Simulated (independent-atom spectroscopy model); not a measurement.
X-ray reflectivity of W / Fe / GaP / Hf / SiO₂

Model calculation of the specular X-ray reflectivity by Parratt recursion with Névot-Croce roughness and Henke factors; no beam divergence or background; θ is the grazing angle of incidence, not 2θ. Photon energy 8047.8 eV; layers from the top.

| layer | density (g/cm³) | thickness (nm) | roughness of its top (nm) |
| --- | --- | --- | --- |
| W | 17.12 | 3.06 | 0.99 |
| Fe | 7.1 | 17 | 0.25 |
| GaP | 3.75 | 3.66 | 0.25 |
| Hf | 11.78 | 8.97 | 0.89 |
| SiO₂ | 2.2 | substrate | 0.76 |

| θ (°) | log₁₀ R |
| --- | --- |
| 0.08 | -0.01 |
| 0.11 | -0.02 |
| 0.14 | -0.03 |
| 0.17 | -0.03 |
| 0.2 | -0.04 |
| 0.23 | -0.05 |
| 0.26 | -0.06 |
| 0.29 | -0.08 |
| 0.32 | -0.10 |
| 0.35 | -0.16 |
| 0.38 | -0.27 |
| 0.41 | -0.30 |
| 0.44 | -0.74 |
| 0.47 | -0.62 |
| 0.5 | -0.46 |
| 0.53 | -0.70 |
| 0.56 | -1.26 |
| 0.59 | -1.09 |
| 0.62 | -1.01 |
| 0.65 | -1.10 |
| 0.68 | -1.14 |
| 0.71 | -1.24 |
| 0.74 | -1.60 |
| 0.77 | -1.98 |
| 0.8 | -1.60 |
| 0.83 | -1.44 |
| 0.86 | -1.59 |
| 0.89 | -2.00 |
| 0.92 | -2.33 |
| 0.95 | -2.19 |
| 0.98 | -2.20 |
| 1.01 | -2.41 |
| 1.04 | -2.52 |
| 1.07 | -2.42 |
| 1.1 | -2.47 |
| 1.13 | -2.76 |
| 1.16 | -3.29 |
| 1.19 | -3.29 |
| 1.22 | -3.08 |
| 1.25 | -3.17 |
| 1.28 | -3.55 |
| 1.31 | -3.80 |
| 1.34 | -3.46 |
| 1.37 | -3.30 |
| 1.4 | -3.37 |
| 1.43 | -3.70 |
| 1.46 | -4.53 |
| 1.49 | -4.76 |
| 1.52 | -4.02 |
| 1.55 | -3.82 |
| 1.58 | -3.81 |
| 1.61 | -3.80 |
| 1.64 | -3.74 |
| 1.67 | -3.76 |
| 1.7 | -3.97 |
| 1.73 | -4.58 |
| 1.76 | -4.78 |
| 1.79 | -4.08 |
| 1.82 | -3.81 |
| 1.85 | -3.78 |

The reflectivity stays below one half from 0.41° on. Away from its ends the grid shows 9 minima deeper than 0.02 in log₁₀ R, and log₁₀ R is -3.8 at 1.85°.
